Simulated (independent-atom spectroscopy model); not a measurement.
Model calculation of the refractive index n = 1 − δ + i β from Henke atomic scattering factors, independent atoms; the tables cover 30 eV to 30 keV.

The intended calculation: TiN, density 5.22 g/cm³, photon energy 2984.3 eV.

Q: This was typed. What does the program do?

```yaml
formula: TiN
density: 0.522   # g/cm3
photon_energy: 2984.3   # eV
```

A: It runs and returns δ = 1.110e-05, β = 5.015e-07. The density was typed ten times too small, and δ and β scale with it. The sound input gives δ = 1.110e-04 and β = 5.015e-06.
